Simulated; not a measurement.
A comparison from first-principles data. A memory or back-end transistor wants light electrons for drive current and a wide gap for a vanishing off-current.

SnO2 serves as the reference. Temperature 350 K, k_BT = 0.03016 eV; N_c and N_v are scaled from 300 K as T^1.5.

Methods, by column: gap: HSE06, on its own or a semilocal cell; electron mass: r²SCAN, conductivity mass at 300 K from full bands, harmonic mean over directions; N_c, N_v: r²SCAN, full bands at 300 K; conduction minimum: r²SCAN, band path. Cells of the HSE06 gaps: its own cell for ZnSnP2, SnO2; the r²SCAN cell for CsGeI3 (R3m, hR5), Mg3Sb2. Band-transport values of all rows: cell and atoms relaxed with PBEsol.

Runs started from generated or typed cells of the structure named: Mg3Sb2 (for some of its values); SnO2 (for some of its values). Whether these are the forms stable at ambient conditions was not checked: CsGeI3 (R3m, hR5). Spin–orbit coupling is left out unless named; in separate runs it moves the gap by CsGeI3 (R3m, hR5) −0.10 eV (r²SCAN), Mg3Sb2 −0.12 eV (r²SCAN); it moves the gap of ZnSnP2, SnO2 by under 0.05 eV.

Model: v = √(2k_BT/πm) = 3.346×10⁷ cm/s × √(k_BT/m), k_BT in eV and m in mₑ; log₁₀ n_i = ½ log₁₀(N_c N_v) + 1.5 log₁₀(T/300) − E_g/(2k_BT ln 10); relative velocity = v/v_ref.

```tsv
crystal	E_g (eV)	electron mass (mₑ)	N_c (cm⁻³)	N_v (cm⁻³)	conduction minimum	injection velocity (10⁷ cm/s)	log₁₀ n_i (cm⁻³)	velocity (relative)
ZnSnP2 (chalcopyrite)	1.68	0.12	9.8e17	3.2e19	Γ	1.677	6.8	1.35
CsGeI3 (R3m, hR5)	1.32	0.26	6.5e18	6.8e17	T	(withheld)	(withheld)	(withheld)
Mg3Sb2 (P-3m1)	0.60	0.25	2.3e19	7.9e18	off the symmetry points ×6	(withheld)	(withheld)	(withheld)
SnO2 (rutile), reference	2.93	0.22	2.4e18	4.7e19	Γ	1.239	−2.0	1.00
```

Task: Complete the blanks.

Result: 
- CsGeI3 (R3m, hR5): v = 3.346 × √(0.03016/0.26) = 1.140 × 10⁷ cm/s; log n_i: ½ log₁₀(6.5e18 × 6.8e17) + 1.5 log₁₀(350/300) − 1.32/(2 × 0.03016 × 2.3026) = 8.9; relative velocity: 1.140/1.239 = 0.92.
- Mg3Sb2: v = 3.346 × √(0.03016/0.25) = 1.162 × 10⁷ cm/s; log n_i: ½ log₁₀(2.3e19 × 7.9e18) + 1.5 log₁₀(350/300) − 0.60/(2 × 0.03016 × 2.3026) = 14.9; relative velocity: 1.162/1.239 = 0.94.

Ranking by relative velocity, highest first: ZnSnP2 (1.35 ± 0.081), SnO2 (1.00 ± 0.060) ≈ Mg3Sb2 (0.94 ± 0.056) ≈ CsGeI3 (R3m, hR5) (0.92 ± 0.055). The ± follows from allowances picked for this note (electron mass 12 %), carried to first order and added in quadrature, each row's own inputs moving alone; ≈ joins neighbours closer than their two ± added in quadrature. At the edge of that rule, so that a last digit could turn the call: SnO2 and CsGeI3 (R3m, hR5). On this figure 1 of 3 candidates do clearly better than the reference.

Where spin–orbit coupling would split a band off the valence top, as in tetrahedral arsenides, selenides and heavier, N_v without it runs high. Real off-currents are set by defects, contacts and tunnelling long before the intrinsic limit. HSE06 gaps come from coarse meshes and special points. Where several phases of a formula are at hand, those over 0.1 eV/atom above the lowest were not drawn (by r²SCAN where it compared them, else by the largest value; a layered or molecular lowest phase counts only with a dispersion term); other phases could lie lower still. Crystals of Pb, Bi, Tl or Hg, those whose gap spin–orbit coupling moves by over 0.3 eV, and those of Te, I or Sb with no such test at hand were not drawn. Rows are perfect crystals in the structures named, stable or not; films, defects and interfaces will differ. The rows are a sample and no shortlist: familiar crystals first, some related and some not, whatever their agreement with measurement; tables with many equal figures were not kept. Limits of the draw: gap of 0.5 to 6.5 eV, mass under 1.5 mₑ; for masses, a gap over 0.5 eV at their level and directions within a factor of 2; no unfamiliar magnets, and cubic perovskites only if shown or known to be stable. As a rule kept out of such tables: 4f compounds, open-shell compounds run without a Hubbard term, cells found unstable in the tests at hand, cells close to a higher symmetry, and runs set to a pressure or over 12 % in volume from the crystal's fullest run.
